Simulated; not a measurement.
input.yaml

```yaml
crystal:
  lattice:
    - [3.0248889945, 0.0086546943, 0.0]
    - [0.0086546943, 3.0619721591, 0.0]
    - [0.0, 0.0, 11.5508413509]
  atoms:
    - { symbol: Ti, position: [0.5, 0.5, 0.1856717952] }
    - { symbol: Ti, position: [0.0, 0.0, 0.6491648815] }
    - { symbol: Ti, position: [0.0, 0.0, 0.3473550513] }
    - { symbol: Ti, position: [0.5, 0.5, 0.8191431033] }
    - { symbol: Cu, position: [0.5, 0.5, 0.497236473] }
    - { symbol: Ag, position: [0.0, 0.0, 0.0014286956] }
basis:
  ecutwfc: 420
kpoints:
  mp_grid: { grid: [10, 10, 4] }
hamiltonian:
  xc: pbe
scf:
  occupations: { method: gaussian, width: 0.1 }
output:
  forces: true
  stress: true
  eigenvalues: true
```

It can be run as
```bash
dft run input.yaml --threads 1 --pin off --backend cpu --events-out ev --progress --plain --runs-dir out  # memory cap (--max-ram) not shown
```

These are results of DFT PBE, scalar-relativistic, plane waves, PAW, not measurements.

Abridged output (final results; tables in files aren't shown):

```
SCF 1 converged in 8 iterations: F = -24214.746442 eV  dr2 = 8.95e-8
SCF converged after 8 iterations
Free energy (F): -24214.746442 eV
Harris-Foulkes:  -24214.746443 eV  (|F-HF|=7.48e-8)
Internal energy: -24214.727745 eV  (E = F + TS)
E sigma→0 (E₀):  -24214.737094 eV
Entropy (-TS):   -0.018697 eV (-3.116 meV/atom)
Fermi energy:    13.114103 eV
--- Per-component energies (eV) ---
  E_band       = -1403.092725
  E_kinetic    = 1904.098364
  E_local      = -11195.952558  (includes V_loc(G=0)·N_el)
  E_nonlocal   = 494.725779
  E_hartree    = 4881.732456
  E_xc         = -661.388845
  E_vxc        = -834.229325  (∫ρ·V_xc dr)
  E_paw        = -9748.336123  (= ΣΔE_a)
  E_vpaw       = -1535.198093  (= ΣTr[D̂ρ^β])
  E_aug_tail   = 0.001082  (compensation charges beyond the density's cutoff)
  E_ewald      = -9889.607900
  E_smearing   = -0.018697  (= −TS)
--- Forces (eV/Å), atoms counted from 1 ---
  atom   1  Ti     0.00000000     0.00000000    -0.07350414
  atom   2  Ti     0.00000000     0.00000000     0.36746081
  atom   3  Ti     0.00000000     0.00000000     0.02905033
  atom   4  Ti     0.00000000     0.00000000    -0.36854075
  atom   5  Cu     0.00000000     0.00000000     0.01435613
  atom   6  Ag     0.00000000     0.00000000     0.03116904
--- Stress (GPa, compression-positive) ---
       -7.605554      -0.170731       0.000000
       -0.170731      -9.016603       0.000000
        0.000000       0.000000      -7.891879
  P = ⅓ Tr σ = -8.1713 GPa (-81.713 kbar)
--- Band table (eV; the first three rows and the last of 156) ---
  k-point 0: bands = ["-99.7570", "-79.1401", "-57.1378", "-57.1343", "-57.0623", "-43.9954", "-43.9431", "-43.9057", "-43.8253", "-42.5903", "-42.5718", "-42.5679", "-20.3170", "-20.2801", "-20.1489", "-20.1269", "-20.1066", "-20.0836", "-20.0470", "-20.0147", "-19.9976", "-19.9706", "-19.9298", "-19.9131", "6.3014", "7.0900", "7.6115", "7.9421", "8.2447", "8.8374", "8.8822", "9.2959", "9.4499", "9.4927", "10.2405", "10.2698", "10.2757", "10.4334", "11.7455", "11.7907", "11.9866", "12.4593", "13.3435", "13.5531", "13.8965", "14.0034", "14.1776", "14.1950", "14.2822", "15.0620", "15.0777", "15.1400"]
  k-point 1: bands = ["-99.7570", "-79.1401", "-57.1378", "-57.1343", "-57.0623", "-43.9954", "-43.9431", "-43.9058", "-43.8253", "-42.5903", "-42.5718", "-42.5679", "-20.3166", "-20.2806", "-20.1489", "-20.1269", "-20.1066", "-20.0836", "-20.0467", "-20.0147", "-19.9976", "-19.9708", "-19.9298", "-19.9131", "6.3609", "6.9456", "7.6110", "7.8391", "8.6035", "8.8374", "8.8822", "9.2959", "9.4388", "9.4925", "10.0070", "10.2405", "10.2698", "10.4334", "11.8061", "11.8242", "11.9675", "12.4495", "13.3567", "13.5431", "13.9246", "14.0298", "14.1459", "14.2368", "14.3027", "15.0788", "15.0910", "15.1388"]
  k-point 2: bands = ["-99.7570", "-79.1401", "-57.1378", "-57.1343", "-57.0623", "-43.9954", "-43.9431", "-43.9058", "-43.8253", "-42.5903", "-42.5718", "-42.5679", "-20.3162", "-20.2811", "-20.1489", "-20.1269", "-20.1066", "-20.0836", "-20.0463", "-20.0147", "-19.9976", "-19.9710", "-19.9298", "-19.9131", "6.4553", "6.7787", "7.6107", "7.8027", "8.8374", "8.8822", "9.0410", "9.2959", "9.3502", "9.4923", "9.6747", "10.2405", "10.2698", "10.4334", "11.8273", "11.8866", "11.9435", "12.4397", "13.3714", "13.5316", "13.9713", "14.0736", "14.0797", "14.1755", "14.4249", "15.0808", "15.1245", "15.1427"]
  k-point 155: bands = ["-99.7565", "-79.1350", "-57.1431", "-57.1402", "-57.0613", "-43.9280", "-43.8808", "-43.8693", "-43.8059", "-42.6131", "-42.6093", "-42.5836", "-20.3731", "-20.3714", "-20.3415", "-20.3393", "-20.1714", "-20.1698", "-20.1688", "-20.1230", "-20.0976", "-20.0797", "-20.0770", "-20.0312", "7.4931", "7.9703", "7.9987", "8.6062", "9.3169", "9.6360", "9.7093", "9.7201", "9.8197", "10.7356", "11.1742", "11.3130", "11.6490", "11.7504", "11.7642", "11.7842", "12.0432", "12.0743", "13.2947", "13.3588", "13.7869", "13.8457", "14.8846", "15.1469", "15.2525", "15.6764", "16.1394", "16.1768"]
```

Self-consistency was reached.

The PBE single point behind this (6 atoms in its input) needed 64 s on one thread (processor not recorded). The program was a development build.
